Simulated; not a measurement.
AlV2C (the MAX phase V₂AlC, 211 type, space group P6_3/mmc)

```xyz
8
Lattice="2.8848 0.0000 0.0000 -1.4424 2.4983 0.0000 0.0000 0.0000 13.1174" Properties=species:S:1:pos:R:3 pbc="T T T"
Al     0.0000     1.6655     9.8380
Al     1.4424     0.8328     3.2793
V      0.0000     1.6655     1.1242
V      1.4424     0.8328     7.6829
V      1.4424     0.8328    11.9932
V      0.0000     1.6655     5.4345
C      0.0000     0.0000     0.0000
C      0.0000     0.0000     6.5587
```

E(V) scan at fixed shape, V₀ the volume above. The atoms relax within the cell's symmetry.

Computed with r2SCAN (plane waves to 500 eV, PAW, scalar-relativistic). k mesh 18×18×4 (Γ-centred), Fermi-Dirac smearing 0.05 eV. E stands for the smeared free energy. With the shape held, the modulus is that of even scaling; a crystal free to change shape is softer. AlV2C is run without spin polarisation. The cell was built from the MAX-211 prototype, the structure in which V₂AlC is known, and then relaxed. AlV2C was relaxed with its symmetry unable to fall. ΔE is measured from the relaxed starting cell. The last digit holds for this mesh only.

```
V (Å³/atom)  ΔE (meV/atom)
-----------  -------------
10.636                83.0
10.931                44.5
11.227                18.9
11.522                 4.5
11.817                 0.0
12.113                 4.1
12.408                15.7
12.704                33.8
12.999                57.5
```

### Question
What is the fitted pressure derivative B₀′?

### Answer
4.5.

### Question
What bulk modulus at fixed cell shape B₀ follows from a third-order Birch-Murnaghan fit?

### Answer
186 GPa. Check by three points about V = 11.817 Å³/atom, step 0.591: d²E/dV² ≈ (19 − 2·0 + 16) meV / 0.591² = 0.100 eV/Å⁶, and V·d²E/dV² × 160.2 = 190 GPa.

(A scan under strain: stresses follow from slopes of the energy per volume, elastic moduli from its curvatures.)
